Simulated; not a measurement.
Question: AlAs (wurtzite, space group No. 186) is relaxed with PBE (plane waves, PAW). What lattice parameters of the conventional cell result?

Answer: a = 4.042 Å, c = 6.642 Å.

Question: Give the free coordinates with the occupied sites.

Answer: In one choice of origin and axes:

```csv
atom,site,symmetry,x,y,z
Al,2b,3m.,0.3333,0.6667,0.0007
As,2b,3m.,0.3333,0.6667,0.3753
```

Question: Is it a metal or does it have a gap at this level?

Answer: A gap of 1.69 eV.

Space group P6_3mc (wurtzite). The first step of the workflow began from a Materials Project structure, measured or hypothetical; the Crystallography Open Database copy checked does not list it. It is not the phase usual at ambient conditions (space group No. 216). The PBE relaxation kept the symmetry of its start; its stability against distortions is not shown here. Spin–orbit coupling is left out wherever it is not named.

Potentials: the later of the program's two PAW sets.
